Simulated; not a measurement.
BeS (zinc blende, F-43m), PBEsol (plane waves, PAW). The conduction-band minimum lies at X, with 3 equivalent valleys. Second derivatives d²E/dk² of the lowest band at one valley (eV·Å²), along Cartesian directions:

```csv
direction,d²E/dk²
[100],9.548
[010],27.21
[001],27.21
[110],18.38
[101],18.38
[011],27.19
```

**Question.** Find the principal effective masses, the density-of-states mass and the conductivity mass.

**Answer.** Off-diagonal terms follow from H_xy = H[110] − (H_xx + H_yy)/2, and m*/mₑ = 7.620 eV·Å² over each eigenvalue: 0.28, 0.28, 0.80. One valley's DOS mass (m₁m₂m₃)^(1/3) = 0.40, conductivity mass 3/(Σ 1/mᵢ) = 0.36 mₑ.

**Question.** What effective density of states Nc follows at 300 K for parabolic valleys?

**Answer.** Nc = 2.509e19 × 3 × (0.40)^(3/2) ≈ 1.9e19 cm⁻³.

The PBEsol relaxation kept the symmetry of its start.

Potentials: the earlier of the program's two PAW sets. The files were generated under PBE; for other functionals the program regenerates the frozen cores, and for LDA and PBEsol the local potential too.

Edges and masses are those of Kohn–Sham bands, whose gap is no quasiparticle gap.
